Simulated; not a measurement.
# Mg2CdSe3 and its competing phases

Computed with DFT PBE, scalar-relativistic, plane waves, PAW. Settings: cutoff 420 eV, Γ-centred meshes spaced at most about 0.3 Å⁻¹ (2π included), Gaussian smearing. No spin polarisation.

Energies over the elements count from the elements' standard structures at the same level, with no fitted energy shifts.

These are static total energies at zero pressure. The reference form of Se is held partly by dispersion forces, which this level lacks.

The competitors are the elements and 15 reference phases of this chemical system (from databases or known types, among them CdSe, CdSe2, Mg15Cd, Mg2Cd, Mg3Cd, Mg5Cd, Mg5Se, Mg7Cd), relaxed at the same level; other known phases may be missing.

The candidate was reached from: Mg and Cd ordered on wurtzite sites.

```xyz
12
Lattice="4.3008 0.0000 0.0000 -2.1504 3.7246 0.0000 0.0000 0.0000 20.8766" Properties=species:S:1:pos:R:3 pbc="T T T"
Mg    2.1504    1.2415    3.4947
Mg    2.1504    1.2415   17.3330
Mg    0.0000    2.4831    6.8947
Mg    0.0000    2.4831   13.9330
Cd    2.1504    1.2415   10.4574
Cd    0.0000    2.4831    0.0191
Se    2.1504    1.2415    6.0949
Se    2.1504    1.2415   13.1396
Se    2.1504    1.2415   19.9390
Se    0.0000    2.4831    2.7012
Se    0.0000    2.4831    9.5007
Se    0.0000    2.4831   16.5332
```

The lowest competing mixture at this composition:

| phase | space group | source | share of atoms | ΔE_f (eV/atom) |
| --- | --- | --- | --- | --- |
| CdSe | F-43m (No. 216) | Materials Project | 0.3333 | -0.633 |
| MgSe | P6_3mc (No. 186) | Materials Project | 0.6667 | -1.261 |

Question: What are the hull's energy here, the candidate's formation energy and its margin?

Answer: The hull lies at -1.052 eV/atom, the weighted sum of the last column. The candidate has -1.047 eV/atom, which is level with it within the noise. The candidate matches no cell in the subsets of the Crystallography Open Database and the Materials Project at hand. Checks: no imaginary mode on a 2×2×1 q mesh.
